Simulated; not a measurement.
CoP in space group Pnma (No. 62; Co on 4c, P on 4c) under volume change, DFT-PBEsol with PAW potentials, shape and atoms relaxed at each volume.

```csv
V (Å³/atom),E − E(relaxed) (meV/atom),P (GPa)
10.059,?,?
10.391,30.8,15.78
10.722,?,?
11.054,0.0,0.00
11.385,6.5,-6.07
11.717,24.5,-11.19
12.049,52.2,-15.47
```

Task: Complete the blanks.

Result: 
- 10.722, E − E(relaxed) (meV/atom): 7.3
- 10.722, P (GPa): 7.22
- 10.059, E − E(relaxed) (meV/atom): 73.7
- 10.059, P (GPa): 25.94

Task: What does a third-order Birch–Murnaghan fit give for V₀, B₀ and B′?

Result: V₀ = 11.05 Å³/atom, B₀ = 220 GPa, B′ = 4.7.

The first step of the workflow began from a Materials Project structure, measured or hypothetical; the Crystallography Open Database files this formula in space group No. 62, but the cells were not matched. Whether it is the stable phase at ambient conditions was not checked. Symmetry was held in the PBEsol relaxation; whether a distortion lowers the energy is not shown. No spin polarisation was allowed.

Potentials: the later of the program's two PAW sets.
